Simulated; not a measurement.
SiRu:
```cif
data_Ru4Si4
_chemical_formula_sum 'Si4 Ru4'
_space_group_name_H-M_alt 'P213'
_space_group_IT_number 198
_space_group_name_Hall 'P 2ac 2ab 3'
_cell_length_a 4.66383
_cell_length_b 4.66383
_cell_length_c 4.66383
_cell_angle_alpha 90.000
_cell_angle_beta 90.000
_cell_angle_gamma 90.000
loop_
_atom_site_label
_atom_site_type_symbol
_atom_site_symmetry_multiplicity
_atom_site_Wyckoff_symbol
_atom_site_fract_x
_atom_site_fract_y
_atom_site_fract_z
_atom_site_occupancy
Si1 Si 4 a 0.83804 0.83804 0.83804 1
Ru1 Ru 4 a 0.13073 0.13073 0.13073 1
```

Relaxed with LDA.

Give the optical modes at the zone centre with their infrared activity from DFPT, DFT-LDA with PAW potentials.

Transverse frequencies, without the LO–TO term; a row sums one degenerate level.

```
ω (cm⁻¹)  degeneracy  IR ((D/Å)²/amu)     activity  symmetry
--------  ----------  ---------------  -----------  --------
164                1             0.00  IR-inactive         A
170                2             0.00  IR-inactive         E
197                3            14.46           IR         T
263                3             0.01           IR         T
309                3           110.02           IR         T
310                2             0.00  IR-inactive         E
328                3            52.73           IR         T
409                1             0.00  IR-inactive         A
451                3            62.56           IR         T
```

How high does the top mode go among those that the LO–TO term moves?

463 cm⁻¹ for q along x.

Space group P2_13. The cell was relaxed with LDA under the symmetry of its start; phonons on a q-mesh show no instability. No spin polarisation was allowed.

Potentials: the later of the program's two PAW sets.
